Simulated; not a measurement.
Problem. Cs2O in space group R-3m (No. 166; Cs on 6c, O on 3a) is relaxed with PBEsol in a plane-wave PAW code. What lattice parameters of the conventional cell result?

Solution. a = 4.110 Å, c = 20.780 Å.

Problem. Give the free coordinates with the occupied sites.

Solution. In one choice of origin and axes:

| atom | site | symmetry | x | y | z |
|---|---|---|---|---|---|
| Cs | 6c | 3m | 0.0000 | 0.0000 | 0.2608 |
| O | 3a | -3m | 0.0000 | 0.0000 | 0.0000 |

Problem. Is it a metal or does it have a gap at this level?

Solution. A gap of 0.93 eV, indirect.

Its axis ratio c/a = 5.06 departs by over 6 % from that of the usual cell of this phase: another minimum, or an error of the functional. The PBEsol relaxation kept the symmetry of its start; whether a distortion lowers the energy is not shown. Spin–orbit coupling is left out wherever it is not named.

Potentials: the later of the program's two PAW sets.
